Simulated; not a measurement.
Problem. Free-standing sheets of Bi2NiTe4, MnBi2Te4-type layer and NiH2Si2, H-capped MSi2 (111) trilayer-type layer are relaxed with DFT-r²SCAN+D4 with PAW potentials. Aligned at the vacuum level, what band offsets and what type of junction result?

Solution. Bi2NiTe4: VBM -4.84, CBM -4.25 eV; NiH2Si2: VBM -3.46, CBM -3.30 eV. Valence offset 1.39 eV (NiH2Si2 higher), conduction offset 0.95 eV (Bi2NiTe4 lower): type III (broken gap).

Mismatch of the primitive lattice constants: 4.223 against 3.930 Å, 7.4 %.

Natural alignment of Kohn–Sham levels: no interface dipole, strain or quasiparticle shift.

Spin orders computed, not proven ground states: Bi2NiTe4, MnBi2Te4-type layer ferromagnetic. Began spin-polarised and lost the moments: NiH2Si2, H-capped MSi2 (111) trilayer-type layer. All cells were relaxed under the symmetry of their starts (and spin orders); stability against distortions was not tested throughout. Scalar-relativistic: spin–orbit coupling is off unless named, which matters more the heavier the elements. Constructed layers (a layer type filled with these elements): Bi2NiTe4, MnBi2Te4-type layer; NiH2Si2, H-capped MSi2 (111) trilayer-type layer.

Potentials: the later of the program's two PAW sets.
